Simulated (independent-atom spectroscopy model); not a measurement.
## X-ray reflectivity of Ga₂O₃ / Ir / SiO₂ / V / Si

Model calculation of the specular X-ray reflectivity by Parratt recursion with Névot-Croce roughness and Henke factors; no beam divergence or background; θ is the grazing angle of incidence, not 2θ. Photon energy 6930.3 eV; layers from the top.

```tsv
layer	density (g/cm³)	thickness (nm)	roughness of its top (nm)
Ga₂O₃	5.17	14.5	0.87
Ir	20.46	6.94	0.68
SiO₂	1.9	1.74	0.58
V	5.33	27.8	0.16
Si	2.33	substrate	0.76
```

(θ (°), log₁₀ R): (0.070, 0.00), (0.090, -0.01), (0.110, -0.01), (0.130, -0.01), (0.150, -0.01), (0.170, -0.01), (0.190, -0.01), (0.210, -0.02), (0.230, -0.02), (0.250, -0.02), (0.270, -0.03), (0.290, -0.03), (0.310, -0.04), (0.330, -0.04), (0.350, -0.05), (0.370, -0.07), (0.390, -0.10), (0.410, -0.15), (0.430, -0.23), (0.450, -0.33), (0.470, -0.35), (0.490, -0.29), (0.510, -0.24), (0.530, -0.22), (0.550, -0.23), (0.570, -0.25), (0.590, -0.30), (0.610, -0.35), (0.630, -0.41), (0.650, -0.49), (0.670, -0.57), (0.690, -0.64), (0.710, -0.68), (0.730, -0.70), (0.750, -0.71), (0.770, -0.75), (0.790, -0.83), (0.810, -0.95), (0.830, -1.11), (0.850, -1.29), (0.870, -1.49), (0.890, -1.72), (0.910, -1.99), (0.930, -2.28), (0.950, -2.56), (0.970, -2.84), (0.990, -3.19), (1.010, -3.73), (1.030, -4.82), (1.050, -3.65), (1.070, -2.90), (1.090, -2.47), (1.110, -2.22), (1.130, -2.08), (1.150, -2.03), (1.170, -2.03), (1.190, -2.05), (1.210, -2.07), (1.230, -2.08), (1.250, -2.11)

The reflectivity stays below one half from 0.61° on. Away from its ends the grid shows 2 minima deeper than 0.02 in log₁₀ R, and log₁₀ R is -2.1 at 1.25°.
